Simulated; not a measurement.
CuI:
```xyz
4
Lattice="4.0056 0.0000 0.0000 0.0000 4.0056 0.0000 0.0000 0.0000 6.4703" Properties=species:S:1:pos:R:3 pbc="T T T"
Cu     0.0000     0.0000     3.2351
Cu     2.0028     2.0028     3.2351
I      0.0000     2.0028     4.9271
I      2.0028     0.0000     1.5432
```

PBEsol (plane waves, PAW) gives a gap of 1.52 eV without spin–orbit coupling, maximum at Γ, minimum at Γ.

Q: What happens when spin–orbit coupling is switched on?

A: The gap shrinks by 0.22 eV, to 1.30 eV; maximum at Γ, minimum at Γ.

Q: Give the electron effective mass with spin–orbit coupling.

A: 0.19, 0.19, 0.22 mₑ (principal values).

Q: Give the hole effective mass with spin–orbit coupling.

A: 0.31, 0.31, 0.94 mₑ (principal values).

Space group P4/nmm. The start of the workflow was typed in or built on a structure type; the Crystallography Open Database copy checked does not list it. It is not the phase usual at ambient conditions (space group No. 216). The cell was relaxed with PBEsol under the symmetry of its start. At this level the phase is mechanically unstable. The workflow began spin-polarised and lost its moments. A crystal of weakly bound layers computed without a dispersion correction: the cell and the soft elastic constants depend strongly on that.

Potentials: the earlier of the program's two PAW sets. The files were generated under PBE; for other functionals the program regenerates the frozen cores, and for LDA and PBEsol the local potential too.
